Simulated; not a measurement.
## CuAu — ¹⁹⁷Au nuclear quadrupole resonance

Cell: a structure deposited in the COD, whose atoms a relaxation with PBE at fixed cell left in place.

```
Cu Au
1.0
     2.80000    0.00000    0.00000
     0.00000    2.80000    0.00000
     0.00000    0.00000    3.67000
Cu Au
1 1
Direct
  0.50000 0.50000 0.50000
  0.00000 0.00000 0.00000
```

Atoms are numbered from 1 in the order listed; like atoms form one site, named after its first atom.

Method: Kohn–Sham DFT, PBE, plane waves and PAW, scalar-relativistic, 420 eV cutoff, Γ-centred 12×12×9 k-points, Fermi–Dirac smearing 0.05 eV.

¹⁹⁷Au: I = 3/2, Q = 547.0 mb (year-2017 value). Static lattice, zero field.

(1) At which frequencies do the ¹⁹⁷Au NQR lines lie?

## Answers

(1) For I = 3/2 there is one line, ν = (|C_Q|/2)(1 + η²/3)^½.

```tsv
site	atoms	V_zz (10²¹ V/m²)	C_Q (MHz)	η	line frequencies (MHz)
Au	2	6.61	87.4	0.00	43.7
```

An axis of threefold or higher order runs through Au, so V_zz lies along it and η is zero.

At this cell the PBE pressure is 7 GPa, so with PBE the cell would grow if it were relaxed. The run finds no gap above 0.1 eV (a metal, or nearly one), so the gradients can move by 10 % or more with the k-mesh. Spin–orbit coupling is left out, which by the program's warning shifts gradients at and beside heavy atoms such as Au by some per cent, and by up to a factor of two.

Cost: the run behind this (2 atoms in its input) took 7.1 s of wall time on one thread of Arm Neoverse V2, with a peak memory of 0.46 GiB. Launch command: `dft run input.yaml --threads 1 --pin off --max-ram 3072MiB --backend cpu --events-out ev --progress --plain --runs-dir out`. The host was shared with other jobs. The program was a development build.
